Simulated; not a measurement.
ZnSnP₂ (chalcopyrite)

```
ZnSnP2
1.0
   -2.81093     2.81093     5.64086
    2.81093    -2.81093     5.64086
    2.81093     2.81093    -5.64086
Zn Sn P
2 2 4
Direct
  0.75000   0.25000   0.50000
  0.00000   0.00000   0.00000
  0.25000   0.75000   0.50000
  0.50000   0.50000   0.00000
  0.10050   0.12500   0.47550
  0.64950   0.62500   0.52450
  0.37500   0.89950   0.02450
  0.87500   0.35050   0.97550
```

The slice is a (001) plane (indices of the conventional cell) through the point (0.750, 0.250, 0.500) (fractional), spanned by u = [101] and v = [011] in vectors of this cell: u (5.62 Å) and v (5.62 Å, at 90° to u). It covers one period; positions are fractions (u, v).

The numbers are results of PBEsol (plane waves to 420 eV, PAW, scalar-relativistic), not measurements. k mesh 8×8×8. These are valence fields of a PAW run, semicore shells included where kept as valence: close to a nucleus they are smooth pseudo fields. Relaxed ZnSnP2 has the space group of a phase filed in the COD or a table of measured cells, and wasn't matched to it further. The PAW data are the program's earlier set. ZnSnP2 was relaxed with its symmetry unable to fall.

Three fields on this plane, each scaled to ten steps between its own extremes (0 low, 9 high; the total valence density on a logarithmic scale, the potential cut 8 eV below its top; x marks points blanked near nuclei; v = 0 in the bottom row):

Map A
```
|xxxxxx543321000000000012345xxxxx|
|xxxxxx654322100000000112355xxxxx|
|xxxxx77765321100000001234677xxxx|
|xxxxx89876432110000011345788xxxx|
|xxx789998754321000001235789987xx|
|55578999986532110011234679999765|
|44567899987543211112235689998754|
|33345778876543222222345789987643|
|22234566776654322233456778876533|
|11123345566554333334456667654322|
|10111233455554xxxxx4555655543221|
|000011223445xxxxxxxxx55544332110|
|000000122344xxxxxxxxx44433221100|
|00000011233xxxxxxxxxxx3322111000|
|00000001223xxxxxxxxxxx3221100000|
|00000001223xxxxxxxxxxx3221000000|
|00000011223xxxxxxxxxxx3221000000|
|00001112233xxxxxxxxxxx3321100000|
|000112233444xxxxxxxxx44322100000|
|001123344555xxxxxxxxx54432211000|
|11223455565554xxxxx4555543321110|
|12234567666544333334556655433211|
|23356788776543322234566776654322|
|33467899875432222223456788775433|
|44578999865322111123457899987654|
|55679999764321100112356899998755|
|xxx789987532100000123457899987xx|
|xxxxx88754311000001123467898xxxx|
|xxxxx77643210000000112356777xxxx|
|xxxxxx553211000000001223456xxxxx|
|xxxxxx543210000000000123345xxxxx|
|xxxxxx543211000000000112345xxxxx|
```

Map B
```
|xxxxxx865432210000012334568xxxxx|
|xxxxxx865443211000112345668xxxxx|
|xxxxx87655432211111233456779xxxx|
|xxxxx87665443222222334556778xxxx|
|xxx987766554433333344556677788xx|
|88877776665544444444556666777788|
|66677766666555555555666666666666|
|55666666666666666666666666666555|
|44555666677777777777777766655544|
|34445566677788999998877766554443|
|23334556677899xxxxx9987765544332|
|222334566789xxxxxxxxx98765443222|
|111234456789xxxxxxxxx98765432211|
|00112345679xxxxxxxxxxx9765432110|
|00012345679xxxxxxxxxxx9765432100|
|00012345679xxxxxxxxxxx9765432100|
|00012345679xxxxxxxxxxx9765432100|
|00112345679xxxxxxxxxxx9765432110|
|111223456789xxxxxxxxx98765443211|
|222234456789xxxxxxxxx98766543322|
|22334455677899xxxxx9987766554333|
|33444556677788999998877766655443|
|44455566677777777777777766665554|
|55556666666666666666666666666665|
|66666666666665555555556666677766|
|88877776666554444444455666777788|
|xxx887776655443333334455667789xx|
|xxxxx87765543322222234456678xxxx|
|xxxxx97765433211111223455678xxxx|
|xxxxxx866543211000112344568xxxxx|
|xxxxxx865443210000012234568xxxxx|
|xxxxxx865432210000012234568xxxxx|
```

Map C
```
|xxxxxx257899999999999998752xxxxx|
|xxxxxx467899999999999998753xxxxx|
|xxxxx04688999999999999887640xxxx|
|xxxxx45788999999999988887653xxxx|
|xxx035678888898888888887776540xx|
|12345677788888887777777777765442|
|55566777777777666666777777777665|
|77777777777665444445566677788877|
|88888777666542100012355677888888|
|99988877654300000000034677889999|
|99998877653000xxxxx0003567889999|
|999988775300xxxxxxxxx00467889999|
|999998765200xxxxxxxxx00257899999|
|99999876410xxxxxxxxxxx0146889999|
|99999876400xxxxxxxxxxx0046889999|
|99999876400xxxxxxxxxxx0046789999|
|99999886400xxxxxxxxxxx0046789999|
|99999886410xxxxxxxxxxx0146789999|
|999999875200xxxxxxxxx00256789999|
|999998876400xxxxxxxxx00357788999|
|99999887653000xxxxx0003567788999|
|99999887764300000000034567788899|
|88888887765532100012456667778888|
|77788877766655444445667777777777|
|55667777777776666667777777776655|
|12445677777777777888888877765432|
|xxx045677788888888898888876530xx|
|xxxxx35678888999999999988754xxxx|
|xxxxx04678899999999999988640xxxx|
|xxxxxx357899999999999998764xxxxx|
|xxxxxx257899999999999998752xxxxx|
|xxxxxx157899999999999998751xxxxx|
```

Question: Assign the maps to these fields: density of the highest valence band (whole band, smooth part); valence electron density; electrostatic potential energy of an electron, from the cell's mean.

Answer: A is the density of the highest valence band (whole band, smooth part); B is the valence electron density; C is the electrostatic potential energy of an electron, from the cell's mean.
